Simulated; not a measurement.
**La2Zr2O and its competing phases**

The calculation used DFT PBE, scalar-relativistic, plane waves, PAW. All cells share a 420 eV cutoff and Γ-centred k meshes spaced at most about 0.3 Å⁻¹ (about 0.25 or finer for metals, 2π included). No spin polarisation.

Formation energies are uncorrected and refer to the elements' standard structures at the same level (O₂ as a molecule).

These are static total energies at zero pressure.

The competitors are the elements and 9 reference phases of this chemical system (from databases or known types, among them La2O3, La2Zr2O7, LaO, LaO2, Zr3O, Zr4O, ZrO, ZrO2), relaxed at the same level; other known phases may be missing.

The candidate was reached from: BaCd2Sb2 type (P-3m1).

```cif
data_structure
_symmetry_space_group_name_H-M 'P 1'
_symmetry_Int_Tables_number 1
_cell_length_a 3.4145
_cell_length_b 3.4145
_cell_length_c 11.7212
_cell_angle_alpha 90.000
_cell_angle_beta 90.000
_cell_angle_gamma 120.000
_cell_volume 118.35
loop_
_atom_site_label
_atom_site_type_symbol
_atom_site_fract_x
_atom_site_fract_y
_atom_site_fract_z
_atom_site_occupancy
La1 La 0.66667 0.33333 0.64597 1
La2 La 0.33333 0.66667 0.35403 1
Zr1 Zr 0.66667 0.33333 0.10305 1
Zr2 Zr 0.33333 0.66667 0.89694 1
O1 O 0.00000 0.00000 0.00000 1
```

The lowest competing mixture at this composition:

| phase | space group | source | share of atoms | ΔE_f (eV/atom) |
| --- | --- | --- | --- | --- |
| La | - | element | 0.2667 | 0.000 |
| Zr | - | element | 0.4000 | -0.0009 |
| La2O3 | Ia-3 (No. 206) | COD | 0.3333 | -3.419 |

The lowest database cell of Zr (-0.0009) lies slightly below the reference, hence the non-zero entry.

**Question.** What are the hull's energy here, the candidate's formation energy and its margin?

**Answer.** The hull lies at -1.140 eV/atom, the weighted sum of the last column. The candidate has -0.855 eV/atom, which is 0.28 eV/atom above it. The candidate matches no cell in the subsets of the Crystallography Open Database and the Materials Project at hand. The margin is far too high for a likely synthesis.
